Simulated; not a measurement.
Relaxed ZrS2 (CdI2 type):

```yaml
crystal:
  lattice:
    - [3.67430, 0.00000, 0.00000]
    - [-1.83715, 3.18204, 0.00000]
    - [0.00000, 0.00000, 5.86030]
  atoms:
    - { symbol: Zr, position: [0.00000, 0.00000, 0.00000] }
    - { symbol: S, position: [0.33333, 0.66667, 0.24615] }
    - { symbol: S, position: [0.66667, 0.33333, 0.75385] }
```

In this cell atom 3 (S, nearest neighbour Zr at 2.565 Å; its periodic images, 3.7 Å or more away, move with it) is moved by s along Cartesian [110], unit vector (0.707, 0.707, 0.000); all other atoms and the cell stay fixed.

Level of theory: r2SCAN+rVV10 (plane waves to 500 eV, PAW, scalar-relativistic). k mesh 8×8×5 (Γ-centred), Fermi-Dirac smearing 0.05 eV. E stands for the smeared free energy. ZrS2 is run without spin polarisation. ZrS2 was relaxed with its symmetry unable to fall. The zero of ΔE is the undisplaced structure.

```csv
s (Å),ΔE (meV/cell)
-0.510,843
-0.408,505
-0.306,266
-0.204,111
-0.102,26
0.000,0
0.102,23
0.204,89
0.306,192
0.408,withheld
0.510,488
```

**Question.** Fit a polynomial form (powers 2, 3, 4) to the given rows and predict ΔE at s = 0.408.

**Answer.** Least squares on the 10 given rows: ΔE = (2376)·s² + (-1335)·s³ + (702.2)·s⁴, in meV/cell with s in Å; root-mean-square residual 0.7 meV/cell. At 0.408 the fit gives 324 meV/cell; the calculation gives 327 meV/cell, so the interpolation is off by -3 (-0.9 %). The quadratic term alone would give 396 meV/cell.

(For displaced atoms, the force is minus the slope of the energy, and its curvature is a force constant, which sets phonon frequencies.)
